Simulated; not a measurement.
hypothetical ZnSe (space group Pnma)

```
CELL_PARAMETERS angstrom
      7.53043     0.00000     0.00000
      0.00000     4.14550     0.00000
      0.00000     0.00000     6.95816
ATOMIC_POSITIONS crystal
  Zn 0.65521 0.75000 0.40412
  Zn 0.84479 0.25000 0.90412
  Zn 0.34479 0.25000 0.59588
  Zn 0.15521 0.75000 0.09588
  Se 0.31699 0.75000 0.39936
  Se 0.18301 0.25000 0.89936
  Se 0.68301 0.25000 0.60064
  Se 0.81699 0.75000 0.10064
```

The slice is a (100) plane (indices of the conventional cell) through the point (0.817, 0.750, 0.101) (fractional), spanned by u = [010] and v = [001] in vectors of this cell: u (4.15 Å) and v (6.96 Å, at 90° to u). It covers one period; positions are fractions (u, v).

All values below come from PBE (plane waves to 420 eV, PAW, scalar-relativistic). k mesh 5×8×5. These are valence fields of a PAW run, semicore shells included where kept as valence: close to a nucleus they are smooth pseudo fields. ZnSe was placed on the given prototype; in this space group it isn't among the measured cells at hand, so it is a hypothetical phase, unless it forms under other conditions; the measured ambient cells at hand have space group No. 186 or 216. ZnSe was relaxed with its symmetry unable to fall.

Task: Sketch the electron localisation function (ELF) on this plane as a map.

Result: 
```
|xxxx@@@@%%--::..::--%%@@@@xx|
|%%%%@@@@++::::..::::++@@@@%%|
|@@@@@@##::..      ..::##@@@@|
|%%%%##==::..xxxxxx..::==##%%|
|**++==::::  xxxxxx  ::::==++|
|::::::..::..  xx  ..::..::::|
|    ......::......::......  |
|      ..::::::::::::::..    |
|      ::==++******++==::    |
|    ..--**%%%%@@%%%%**--..  |
|    ::++##%%@@@@@@%%##++::  |
|  ..--**%%%%@@@@@@%%%%**--..|
|....--**%%@@@@@@@@@@%%**--..|
|....::++##%%@@@@@@%%##++::..|
|....::--++##%%%%%%##++--::..|
|......::--++******++--::....|
|............::--::..........|
|::::::..              ..::::|
|++++==::..          ..::==++|
|@@%%##++--          --++##%%|
|@@@@@@##++::      ::++##@@@@|
|%%%%@@%%##--..  ..--##%%@@%%|
|xxxx%%@@%%++..  ..++%%@@%%xx|
|xxxx%%@@%%++::..::++%%@@%%xx|
```
Scale: ten equal steps from 0.01 (start of ' ') to 0.82 (end of '@'), in the order ' .:-=+*#%@'. Values: electron localisation function (ELF). The map has 14 points along u (two characters each, u = 0 at the left) and 24 along v (v = 0 in the bottom row). Points within 0.5 Å of a nucleus are blanked (x), as the pseudised field means little there.
